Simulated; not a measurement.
KCl:
```yaml
crystal:
  lattice:
    - [0.00000, 3.19081, 3.19081]
    - [3.19081, 0.00000, 3.19081]
    - [3.19081, 3.19081, 0.00000]
  atoms:
    - { symbol: K, position: [0.00000, 0.00000, 0.00000] }
    - { symbol: Cl, position: [0.50000, 0.50000, 0.50000] }
```

Relaxed with PBE.

Task: Give charges and volumes of the independent atoms from Bader basins, with the unnamed program at the PBE level (PAW).

Result: 

| atom | Bader charge (e) | Bader volume (Å³) |
|---|---|---|
| K1 | +0.85 | 22.6 |
| Cl2 | -0.85 | 41.4 |

Space group Fm-3m (rock salt). The cell was relaxed with PBE under the symmetry of its start; phonons on a q-mesh show no instability.

Potentials: the later of the program's two PAW sets.
